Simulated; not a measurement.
## Cu started in the widest void in zincblende SiC, 65 atoms, charge +1

All numbers below come from DFT, PBEsol, PAW, plane waves.

Input:

```yaml
crystal:
  lattice:
    - [8.713706, 0.000000, 0.000000]
    - [0.000000, 8.713706, 0.000000]
    - [0.000000, 0.000000, 8.713706]
  atoms:
    - { symbol: Si, position: [0.002771, 0.999532, 0.001953] }
    - { symbol: Si, position: [0.001986, 0.001683, 0.499281] }
    - { symbol: Si, position: [0.002287, 0.499067, 0.997718] }
    - { symbol: Si, position: [0.998430, 0.503394, 0.497059] }
    - { symbol: Si, position: [0.501539, 0.996958, 0.003618] }
    - { symbol: Si, position: [0.495027, 0.999216, 0.499137] }
    - { symbol: Si, position: [0.496732, 0.505555, 0.001508] }
    - { symbol: Si, position: [0.498341, 0.502491, 0.501111] }
    - { symbol: Si, position: [0.252788, 0.250961, 0.000712] }
    - { symbol: Si, position: [0.248224, 0.253368, 0.502074] }
    - { symbol: Si, position: [0.250980, 0.750048, 0.998402] }
    - { symbol: Si, position: [0.247859, 0.748012, 0.500545] }
    - { symbol: Si, position: [0.748588, 0.249829, 0.997846] }
    - { symbol: Si, position: [0.750063, 0.250213, 0.501267] }
    - { symbol: Si, position: [0.749918, 0.745803, 0.996792] }
    - { symbol: Si, position: [0.749058, 0.748975, 0.500110] }
    - { symbol: Si, position: [0.251679, 0.995156, 0.244960] }
    - { symbol: Si, position: [0.252822, 0.995849, 0.750119] }
    - { symbol: Si, position: [0.249845, 0.501518, 0.249883] }
    - { symbol: Si, position: [0.251739, 0.496958, 0.750167] }
    - { symbol: Si, position: [0.752868, 0.002773, 0.248266] }
    - { symbol: Si, position: [0.749966, 0.001402, 0.753033] }
    - { symbol: Si, position: [0.747131, 0.501599, 0.251104] }
    - { symbol: Si, position: [0.745171, 0.500498, 0.751636] }
    - { symbol: Si, position: [0.001921, 0.249098, 0.252413] }
    - { symbol: Si, position: [0.996417, 0.248909, 0.748336] }
    - { symbol: Si, position: [0.998881, 0.747212, 0.246829] }
    - { symbol: Si, position: [0.999694, 0.748244, 0.751047] }
    - { symbol: Si, position: [0.503931, 0.251660, 0.252243] }
    - { symbol: Si, position: [0.498884, 0.246082, 0.751953] }
    - { symbol: Si, position: [0.502101, 0.749679, 0.246629] }
    - { symbol: Si, position: [0.499384, 0.752846, 0.747682] }
    - { symbol: C, position: [0.126029, 0.122111, 0.123539] }
    - { symbol: C, position: [0.127675, 0.123963, 0.628057] }
    - { symbol: C, position: [0.122175, 0.624166, 0.125858] }
    - { symbol: C, position: [0.125834, 0.628919, 0.627903] }
    - { symbol: C, position: [0.623046, 0.123328, 0.127565] }
    - { symbol: C, position: [0.624410, 0.125685, 0.622881] }
    - { symbol: C, position: [0.622127, 0.631591, 0.124292] }
    - { symbol: C, position: [0.625051, 0.625444, 0.625031] }
    - { symbol: C, position: [0.374972, 0.374213, 0.126412] }
    - { symbol: C, position: [0.372996, 0.376926, 0.626843] }
    - { symbol: C, position: [0.373679, 0.875552, 0.126040] }
    - { symbol: C, position: [0.375444, 0.873340, 0.622118] }
    - { symbol: C, position: [0.874734, 0.377959, 0.121390] }
    - { symbol: C, position: [0.871847, 0.378248, 0.625563] }
    - { symbol: C, position: [0.874550, 0.872483, 0.124392] }
    - { symbol: C, position: [0.875582, 0.874621, 0.621024] }
    - { symbol: C, position: [0.374741, 0.126788, 0.374994] }
    - { symbol: C, position: [0.372022, 0.124064, 0.870837] }
    - { symbol: C, position: [0.373636, 0.624698, 0.374427] }
    - { symbol: C, position: [0.373516, 0.630830, 0.875070] }
    - { symbol: C, position: [0.874988, 0.128214, 0.378766] }
    - { symbol: C, position: [0.874863, 0.122842, 0.877121] }
    - { symbol: C, position: [0.873721, 0.626624, 0.368644] }
    - { symbol: C, position: [0.874543, 0.625983, 0.875004] }
    - { symbol: C, position: [0.121230, 0.378058, 0.373315] }
    - { symbol: C, position: [0.125657, 0.374811, 0.875933] }
    - { symbol: C, position: [0.121647, 0.878329, 0.374211] }
    - { symbol: C, position: [0.126948, 0.877931, 0.876439] }
    - { symbol: C, position: [0.626392, 0.375088, 0.374726] }
    - { symbol: C, position: [0.624029, 0.380028, 0.877711] }
    - { symbol: C, position: [0.626230, 0.874225, 0.378121] }
    - { symbol: C, position: [0.626875, 0.873077, 0.874998] }
    - { symbol: Cu, position: [0.499813, 0.497632, 0.748984] }
  symmetry: { detect: false }
kpoints:
  mp_grid: { grid: [1, 1, 1], shift: [0.25, 0.25, 0.25] }
hamiltonian:
  xc: pbesol
total_charge: 1
scf:
  occupations: { method: fermi_dirac, width: 0.01 }
relax:
  f_tol: 0.03
  max_steps: 80
  escape_saddle: false
  adjacent_minimum: "off"
output:
  forces: true
  eigenvalues: true
  populations: true
  charged_corrections: { epsilon: 9.7 }
```

Launch command:

```sh
dft run in.yaml --threads 4 --pin off --max-ram 58900MiB --runs-dir r --events-out ev --progress --plain --backend cuda --devices 0, --max-vram 37GiB
```

Output (machine lines and repeated set-up lines are left out; […] marks rows cut from tables):

```
Pseudopotentials: kind: paw
Functional definition: PBEsol
  exchange = pbesol_x
  correlation = pbesol_c
Crystal: 65 atoms, lattice volume = 661.620 Å³
Basis set: ecut = 420 eV, 13037 PW (Γ), exchange–correlation on 120×120×120 points (8 copies of the dense FFT grid, shifted against one another)
Bands: 202, of which v1, the nominal top of the filled ones, is band 137 counted from 1 (136 counted from 0)
Symmetry: 1 space group operations
k-points: 1
Non-local potential: Si, projectors of the file, l = 0: 2, l = 1: 2, l = 2: 2
Non-local potential: C, projectors of the file, l = 0: 2, l = 1: 2, l = 2: 1
Non-local potential: Cu, projectors of the file, l = 0: 3, l = 1: 2, l = 2: 3, l = 3: 1
PAW form: soft (Blöchl's): semilocal exchange-correlation on the pseudo side does not see the compensation charge
PAW frozen core: Si, regenerated for the run's functional, and the local potential with it (the file was generated under x = pbe(κ = 0.804, μ = 0.2195149727645171), c = pbe(β = 0.06672455060314922))
PAW frozen core: C, regenerated for the run's functional, and the local potential with it (the file was generated under x = pbe(κ = 0.804, μ = 0.2195149727645171), c = pbe(β = 0.06672455060314922))
[…]
Initial density: superposition of atomic densities (neutral atoms scaled as one to the charged cell's electrons: chi_scale 0, normalization atom), corrected by the library's trained network
Initial wavefunctions: pseudopotential atomic-orbital guess
Functional: x = pbesol(κ = 0.804, μ = 0.12345679012345678), c = pbesol(β = 0.046)
SCF iter   1: F=—  HF=-34391.802642 eV  |F-HF|=—  |Δ(HF+E_count)|=         —  Δρ=1.57e-2  dr2=1.72e0  ethr=1.77e-3  ⟨swp⟩=6.0  Hψ=911  notcnv=0  defer=29
[…]
SCF iter   2: F=—  HF=-34391.703382 eV  |F-HF|=—  |Δ(HF+E_count)|=   9.93e-2  Δρ=1.60e-2  dr2=9.82e-1  ethr=6.26e-4  ⟨swp⟩=3.0  Hψ=380  notcnv=0  defer=59
[…]
SCF 1 converged in 8 iterations: F = -34391.468872 eV  dr2 = 8.27e-8
  greatest PAW one-centre occupation: 1.000 electrons in one spin orbital (limit 2), on the Cu atom at site 64 (counted from 0), in its partial waves of l = 0
relax step   1: F+E_penalty+E_count = -34391.46887153 eV  Δ(F+E_penalty+E_count) = +0.000e0 eV  max|allowed force component| = 5.090e0 eV/Å  Δτ_max = 0.0000 Å  (8 SCF iters, dr2 threshold 2.25e-5 eV, accepted)
Initial density: handed on by an earlier stage of this run
Initial wavefunctions: those handed on with the density
[…]
preconditioner: auto → Resta (q_TF=auto, 2.355 Å⁻¹)  ε∞=4.9  [insulator: Δε(μ)=2.301 eV  Ē_g=11.880 eV  σ=0.010 eV  W_gap=1.00  n_scr=146 (ndim 8)  ℏωp=23.5 eV  f_vac=0.000  D(μ)=0.00/eV (n_scr^D=0)  ε∞_Penn≈4.9]
[…]
SCF 2 converged in 6 iterations: F = -34393.415851 eV  dr2 = 4.79e-6
relax step   2: F+E_penalty+E_count = -34393.41585068 eV  Δ(F+E_penalty+E_count) = -1.947e0 eV  max|allowed force component| = 2.274e0 eV/Å  Δτ_max = 0.0871 Å  (6 SCF iters, dr2 threshold 1.00e-4 eV, accepted)
[…]
preconditioner: auto → Resta (q_TF=auto, 2.355 Å⁻¹)  ε∞=4.9  [insulator: Δε(μ)=2.286 eV  Ē_g=11.861 eV  σ=0.010 eV  W_gap=1.00  n_scr=146 (ndim 8)  ℏωp=23.5 eV  f_vac=0.000  D(μ)=0.00/eV (n_scr^D=0)  ε∞_Penn≈4.9]
relax step   3: F+E_penalty+E_count = -34394.01954742 eV  Δ(F+E_penalty+E_count) = -6.037e-1 eV  max|allowed force component| = 1.351e-1 eV/Å  Δτ_max = 0.0700 Å  (6 SCF iters, dr2 threshold 1.00e-4 eV, accepted)
preconditioner: auto → Resta (q_TF=auto, 2.355 Å⁻¹)  ε∞=5.0  [insulator: Δε(μ)=2.294 eV  Ē_g=11.845 eV  σ=0.010 eV  W_gap=1.00  n_scr=146 (ndim 8)  ℏωp=23.5 eV  f_vac=0.000  D(μ)=0.00/eV (n_scr^D=0)  ε∞_Penn≈5.0]
[…]
SCF 4 converged in 6 iterations: F = -34394.015987 eV  dr2 = 2.32e-8
relax step   4: F+E_penalty+E_count = -34394.01598668 eV  Δ(F+E_penalty+E_count) = +3.561e-3 eV  max|allowed force component| = 1.855e-1 eV/Å  Δτ_max = 0.0267 Å  (6 SCF iters, dr2 threshold 1.14e-6 eV, rejected (line search))
[…]
preconditioner: auto → Resta (q_TF=auto, 2.355 Å⁻¹)  ε∞=5.0  [insulator: Δε(μ)=2.297 eV  Ē_g=11.846 eV  σ=0.010 eV  W_gap=1.00  n_scr=146 (ndim 8)  ℏωp=23.5 eV  f_vac=0.000  D(μ)=0.00/eV (n_scr^D=0)  ε∞_Penn≈5.0]
[…]
SCF 5 converged in 6 iterations: F = -34394.023393 eV  dr2 = 7.96e-8
relax step   5: F+E_penalty+E_count = -34394.02339300 eV  Δ(F+E_penalty+E_count) = -3.846e-3 eV  max|allowed force component| = 4.629e-2 eV/Å  Δτ_max = 0.0091 Å  (6 SCF iters, accepted)
[…]
preconditioner: auto → Resta (q_TF=auto, 2.355 Å⁻¹)  ε∞=5.0  [insulator: Δε(μ)=2.297 eV  Ē_g=11.845 eV  σ=0.010 eV  W_gap=1.00  n_scr=146 (ndim 8)  ℏωp=23.5 eV  f_vac=0.000  D(μ)=0.00/eV (n_scr^D=0)  ε∞_Penn≈5.0]
[…]
SCF iter   5: F=—  HF=-34394.023724 eV  |F-HF|=—  |Δ(HF+E_count)|=   1.50e-8  Δρ=4.98e-6  dr2=1.03e-7  ethr=6.00e-11  ⟨swp⟩=2.0  Hψ=280  notcnv=0  defer=59
SCF iter   6: F=-34394.023724 eV  HF=-34394.023724 eV  |F-HF|=1.76e-9  |Δ(HF+E_count)|=   2.63e-8  Δρ=6.55e-7  dr2=3.07e-9  ethr=3.65e-11  ⟨swp⟩=9.0  Hψ=846  notcnv=0
SCF 6 converged in 6 iterations: F = -34394.023724 eV  dr2 = 3.07e-9
relax step   6: F+E_penalty+E_count = -34394.02372367 eV  Δ(F+E_penalty+E_count) = -3.307e-4 eV  max|allowed force component| = 1.266e-2 eV/Å  Δτ_max = 0.0036 Å  (6 SCF iters, accepted)
SCF converged after 6 iterations
Free energy (F): -34394.023724 eV
Harris-Foulkes:  -34394.023724 eV  (|F-HF|=1.76e-9)
Internal energy: -34394.023724 eV  (E = F + TS)
E sigma→0 (E₀):  -34394.023724 eV
Fermi energy:    10.828393 eV
--- Per-component energies (eV) ---
  E_band       = 463.264798
  E_kinetic    = 4633.174603
  E_local      = -10745.227251  (includes V_loc(G=0)·N_el)
  E_nonlocal   = 2055.085370
  E_hartree    = 4434.939051
  E_xc         = -3434.578464
  E_vxc        = -3605.372859  (∫ρ·V_xc dr)
  E_paw        = -20643.995699  (= ΣΔE_a)
  E_vpaw       = -744.275194  (= ΣTr[D̂ρ^β])
  E_aug_tail   = 0.000722  (compensation charges beyond the density's cutoff)
  E_ewald      = -10695.313413
  E_core_change = 1.891359  (= ΣΔE_core)
  E_smearing   = -0.000000  (= −TS)
  E_closure    = 0.000000  (closes the sum)
  E_deformation_potential = 18.491904  (in the stress; not in F)
  Σ components = -34394.023724   (vs F -34394.023724, Δ=0.00e0)
--- Forces (eV/Å), atoms counted from 1 ---
  atom   1  Si    -0.00257332     0.00938307     0.00233836
  atom   2  Si    -0.00429376     0.00888107    -0.00054444
  atom   3  Si    -0.00357387     0.00545346     0.00446445
  atom   4  Si    -0.00131417     0.00509061     0.00108420
  atom   5  Si    -0.00378652     0.00727047    -0.00140264
  atom   6  Si    -0.00317772     0.00737054     0.00027270
  atom   7  Si    -0.00129629     0.00789406    -0.00036364
  atom   8  Si    -0.00739340     0.00709084     0.00186993
  atom   9  Si    -0.00034628     0.00914008     0.00012053
  atom  10  Si    -0.00819404     0.00703218     0.00081873
  atom  11  Si    -0.00224272     0.00888994     0.00659795
  atom  12  Si     0.00002355     0.00260561     0.00192432
  atom  13  Si    -0.00110938     0.00324643     0.00134005
  atom  14  Si    -0.00615583     0.00848720     0.00086400
  atom  15  Si    -0.00548484     0.00328617     0.00019655
  atom  16  Si    -0.00214927     0.00369456    -0.00364307
  atom  17  Si    -0.00251432     0.00983130     0.00085434
  atom  18  Si    -0.00046349     0.00590845     0.00213661
  atom  19  Si    -0.00202695     0.00312965    -0.00159186
  atom  20  Si    -0.00158667     0.01265637     0.00622361
  atom  21  Si    -0.00426625     0.00720652    -0.00108620
  atom  22  Si    -0.00615348     0.00862146    -0.00055601
  atom  23  Si    -0.00498340     0.00159731     0.00118912
  atom  24  Si     0.00067358     0.00841025     0.00252865
  atom  25  Si    -0.00382537     0.00496298     0.00063520
  atom  26  Si    -0.00144013     0.00909198     0.00369280
  atom  27  Si    -0.00327384     0.00327794     0.00074989
  atom  28  Si    -0.00336447     0.00991717     0.00273354
  atom  29  Si    -0.00334640     0.00556618    -0.00035462
  atom  30  Si    -0.00656477     0.00632347     0.00226509
  atom  31  Si    -0.00368309     0.00428408    -0.00050916
  atom  32  Si    -0.00220896    -0.00092273     0.00207381
  atom  33  C      0.00023449    -0.01055955     0.00074685
  atom  34  C      0.00452934    -0.00885208    -0.00339335
  atom  35  C      0.00242082    -0.00498417    -0.00308352
  atom  36  C      0.00196940    -0.00892261    -0.00459604
  atom  37  C      0.00382459    -0.00562313     0.00089066
  atom  38  C      0.00793568    -0.01084934    -0.00213211
  atom  39  C      0.00425929    -0.00283997    -0.00065604
  atom  40  C     -0.00175923    -0.00276003     0.00428518
  atom  41  C      0.00079885    -0.00569732    -0.00084692
  atom  42  C      0.00308814    -0.00380408    -0.00268497
  atom  43  C      0.00233296    -0.00961442    -0.00304024
  atom  44  C     -0.00001941    -0.00533483    -0.00119589
  atom  45  C      0.00261647    -0.00299171    -0.00185950
  atom  46  C      0.00046871    -0.00771680    -0.00136793
  atom  47  C      0.00551225    -0.00431781     0.00119799
  atom  48  C      0.00369465    -0.00772943     0.00074396
  atom  49  C      0.00369029    -0.01041142    -0.00172326
  atom  50  C      0.00198126    -0.01098364     0.00109695
  atom  51  C      0.00236035    -0.00161605    -0.00038647
  atom  52  C      0.00952142    -0.00712002    -0.00907836
  atom  53  C      0.00746600    -0.00859000    -0.00043358
  atom  54  C      0.00164139    -0.00756071    -0.00095163
  atom  55  C      0.00242592    -0.00146583     0.00124993
  atom  56  C      0.00367695    -0.00620274    -0.00204605
  atom  57  C      0.00468197    -0.00549053    -0.00052612
  atom  58  C      0.00319650    -0.01060848    -0.00568230
  atom  59  C      0.00100033    -0.00508723    -0.00146437
  atom  60  C      0.00295809    -0.00904955    -0.00460909
  atom  61  C      0.00683669    -0.00628512     0.00060962
  atom  62  C      0.00290221    -0.00130419    -0.00030031
  atom  63  C      0.00366784    -0.00613402     0.00323539
  atom  64  C      0.00486416    -0.00586287     0.00057800
  atom  65  Cu    -0.00267235     0.00168462     0.00050239
  max |Σ_I F_I| component: 1.02e-5 eV/Å
--- Charged-cell corrections in eV (Makov–Payne, q = +1.000 e, ε = 9.700) ---
  F (periodic)     = -34394.023724  (uncorrected; the corrections below are reported, never added to it)
  E_corr1          = +0.241686  (monopole, q²α_M/2εL)
  F Makov-Payne    = -34393.782037  (F + E_corr1; no measured alignment; for a localised charge, not one spread in a band: unchecked)
--- Band table (eV) ---
  k-point 0: bands = ["-103.3734", "-60.9330", "-60.9329", "-60.9284", "-5.4401", "-4.6837", "-4.5953", "-4.5951", "-3.8966", "-3.8267", "-3.8265", "-3.1733", "-3.1192", "-3.0705", "-3.0703", "-2.4962", "-2.4689", "-2.4681", "-2.4028", "-2.4027", "-2.3904", "-2.0312", "-2.0256", "-2.0250", "-1.4778", "-1.4295", "-1.4293", "-1.1852", "-1.1734", "-1.1728", "-0.8612", "-0.8578", "-0.8574", "-0.8383", …
--- Relaxed structure (6 steps of the walk, 5 accepted, 0 SCFs on fresh bases) ---
  F+E_penalty+E_count = -34394.02372367 eV   max|allowed force component| = 1.266e-2 eV/Å
  atoms:
    - { symbol: Si, position: [-0.0004064239585243532, 1.000246948234701, 0.0002639610320281709] }
    - { symbol: Si, position: [-0.000572282422589645, 7.149923075694657e-5, 0.49925791963596966] }
    - { symbol: Si, position: [-0.0003485131353256308, 0.5002672604250205, 1.0021500968266965] }
    - { symbol: Si, position: [0.9994280257457604, 0.5001671369848938, 0.49749421825263235] }
    - { symbol: Si, position: [0.4995907536489419, 1.0003134245773788, 0.00216488158923602] }
    - { symbol: Si, position: [0.4995041515601741, 1.0000940487915324, 0.4974900371190775] }
    - { symbol: Si, position: [0.4999971476455895, 0.5006362984613751, 0.013645349578163546] }
    - { symbol: Si, position: [0.49930864252106716, 0.4999215761708732, 0.4858811167449335] }
    - { symbol: Si, position: [0.24890104225149484, 0.24956540855717355, 0.000408944996138108] }
    - { symbol: Si, position: [0.2466591871852572, 0.24728003472880497, 0.4968569839165464] }
    - { symbol: Si, position: [0.24733916955036472, 0.7524367549423184, 1.0020055380969255] }
    - { symbol: Si, position: [0.2489163134848748, 0.7508401168243678, 0.49914497356623705] }
    - { symbol: Si, position: [0.751795606271054, 0.248015150166883, 1.0020372944215752] }
    - { symbol: Si, position: [0.7501931160659101, 0.24956969302558332, 0.4991419519274068] }
    - { symbol: Si, position: [0.7504864869387611, 0.7511606448860847, 1.0007232328402789] }
    - { symbol: Si, position: [0.7518045019445858, 0.7524727578552024, 0.4975892905920233] }
    - { symbol: Si, position: [0.24902518279673974, 1.0000626997197783, 0.24964424048691278] }
    - { symbol: Si, position: [0.24725124873178, 1.0001027948061747, 0.7497234470037052] }
    - { symbol: Si, position: [0.24725574192421865, 0.5001594316407767, 0.24968241988217948] }
    - { symbol: Si, position: [0.23565556210729657, 0.49985678419908486, 0.7494496872030567] }
    - { symbol: Si, position: [0.7500344151643304, 0.0002541322701324818, 0.24982932417722645] }
    - { symbol: Si, position: [0.7519452056728138, 0.0003096146414413228, 0.7498381805406344] }
    - { symbol: Si, position: [0.7519428765605652, 0.5002777276565101, 0.24987159008932325] }
    - { symbol: Si, position: [0.7633910846092586, 0.5006449663593658, 0.7502469439339048] }
    - { symbol: Si, position: [-0.0005763198944594938, 0.24968620043512144, 0.24965140791003324] }
    - { symbol: Si, position: [0.9994231193114954, 0.24791434293014972, 0.749723086322846] }
    - { symbol: Si, position: [0.9995988397956161, 0.750705727168792, 0.24982668346261921] }
    - { symbol: Si, position: [0.9996544619159997, 0.7525646392662796, 0.7498300018635643] }
    - { symbol: Si, position: [0.49949999245260074, 0.24791871743751515, 0.24966323438344876] }
    - { symbol: Si, position: [0.4992997506379997, 0.2363215685746231, 0.7495119188072485] }
    - { symbol: Si, position: [0.4995955971350615, 0.7525823467350351, 0.24988299592414173] }
    - { symbol: Si, position: [0.5000047096200316, 0.7640862219490446, 0.7502323382704715] }
    - { symbol: C, position: [0.12461810634572616, 0.12533110919894996, 0.12517623876007808] }
    - { symbol: C, position: [0.12395753979993161, 0.12469022630341359, 0.6246860483324815] }
    - { symbol: C, position: [0.12426580187228982, 0.6258894872106281, 0.12558379281026377] }
    - { symbol: C, position: [0.12218799416475823, 0.6271721382088781, 0.6232637607156939] }
    - { symbol: C, position: [0.6251760285598703, 0.12497313872222253, 0.12555909449724628] }
    - { symbol: C, position: [0.6264509820150855, 0.12290685182971141, 0.6232500152861767] }
    - { symbol: C, position: [0.6267636614793587, 0.6274687220703529, 0.12782028257555375] }
    - { symbol: C, position: [0.6301269778098317, 0.6308046492422877, 0.6209628052011544] }
    - { symbol: C, position: [0.37312459125466574, 0.3738276162299278, 0.12734765537260914] }
    - { symbol: C, position: [0.36902855640804605, 0.3697179305291424, 0.619279340872339] }
    - { symbol: C, position: [0.3744501437255976, 0.8759641892252862, 0.1255051536936164] }
    - { symbol: C, position: [0.3731398482044863, 0.8778015346381206, 0.6233800149842913] }
    - { symbol: C, position: [0.8752564175210293, 0.37515526849650566, 0.12550339772337418] }
    - { symbol: C, position: [0.8770946773195744, 0.37384856042031, 0.6233848753568325] }
    - { symbol: C, position: [0.8750536563097049, 0.8757734376335599, 0.1253126489004731] }
    - { symbol: C, position: [0.8752577686676611, 0.8759657231344863, 0.6247038258209837] }
    - { symbol: C, position: [0.37443060787812893, 0.12468204935233287, 0.3742145385568517] }
    - { symbol: C, position: [0.37299703774058557, 0.1229155698847562, 0.8766965026784471] }
    - { symbol: C, position: [0.3730049679064145, 0.6271400804969535, 0.37243871282752183] }
    - { symbol: C, position: [0.3707085935683057, 0.6307897766182795, 0.8803726880166707] }
    - { symbol: C, position: [0.8749130761425251, 0.1253228183144183, 0.3748594221438406] }
    - { symbol: C, position: [0.8753203586792953, 0.12498602711417517, 0.8754381726184957] }
    - { symbol: C, position: [0.8753208219031807, 0.6258846601685313, 0.3745111906826852] }
    - { symbol: C, position: [0.8775600053966625, 0.6274843965306124, 0.8770309141585259] }
    - { symbol: C, position: [0.12395600516017731, 0.3751321792542088, 0.37422856245553576] }
    - { symbol: C, position: [0.12216349004296893, 0.3737181803052998, 0.8767263340385065] }
    - { symbol: C, position: [0.12462246237194374, 0.8756327666741006, 0.37486836770872584] }
    - { symbol: C, position: [0.12426193439286762, 0.8760376037624217, 0.8754436970125287] }
    - { symbol: C, position: [0.626460324939939, 0.37369903698622453, 0.3724075789468258] }
    - { symbol: C, position: [0.6300970661957161, 0.3714197725411264, 0.8803661314005298] }
    - { symbol: C, position: [0.6251775760609367, 0.8760243082416075, 0.37450121373985046] }
    - { symbol: C, position: [0.6267648671938036, 0.8782964534027204, 0.8770200733344141] }
    - { symbol: Cu, position: [0.498716659130188, 0.49939606760567373, 0.7489356573796927] }
--- Löwdin populations: 65 sites ---
  site symbol       q [e]
     0     Si      2.9479
     1     Si      2.9485
[…]
    63      C      4.9595
    64     Cu     18.0523
  spilling = 0.009540 (of n_electrons = 274.000000)
```

Total energies depend on the potentials used, so only differences within one code and one set of settings carry meaning.

Time: 19 s of wall time on one NVIDIA H100 with 4 processor threads, on a host shared with other runs; peak host memory 1.3 GiB.
